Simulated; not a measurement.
Ag:
```
CELL_PARAMETERS angstrom
      0.00000     3.02060     3.02060
      3.02060     0.00000     3.02060
      3.02060     3.02060     0.00000
ATOMIC_POSITIONS crystal
  Ag 0.00000 0.00000 0.00000
  Ag 0.25000 0.25000 0.25000
```

Relaxed with PBEsol. Special points in fractions of this cell's reciprocal vectors: Γ (0.000, 0.000, 0.000); X (0.500, 0.000, 0.500); U (0.625, 0.250, 0.625); K (0.375, 0.375, 0.750); L (0.500, 0.500, 0.500); W (0.500, 0.250, 0.750).

### Question
List the band energies nearest the Fermi level at these points for DFT-PBEsol with spin–orbit coupling with PAW potentials.

### Answer
In eV from the Fermi level; about four levels below and three above (degenerate sets whole), none deeper than 8.9 eV; points with the same levels are listed once.

| k | below | above |
|---|---|---|
| Γ | -2.57 -2.57 -2.57 -2.57 | 8.59 8.59 9.17 9.17 9.17 9.17 |
| X | -2.50 -2.50 -2.50 -2.50 | 0.13 0.13 0.13 0.13 |
| U | -2.49 -2.49 -2.33 -2.33 | 0.03 0.03 0.56 0.56 |
| L | -0.84 -0.84 -0.82 -0.82 | 6.21 6.21 6.59 6.59 |
| W | -2.43 -2.43 -2.30 -2.30 | 0.45 0.45 0.51 0.51 |

Space group Fd-3m (diamond). The start of the workflow was typed in or built on a structure type; neither database checked (COD, Materials Project) lists it. It is not the phase usual at ambient conditions (space group No. 225). The PBEsol relaxation kept the symmetry of its start. At this level the phase is mechanically unstable. No spin polarisation was allowed.

Potentials: the earlier of the program's two PAW sets. The files were generated under PBE; for other functionals the program regenerates the frozen cores, and for LDA and PBEsol the local potential too.
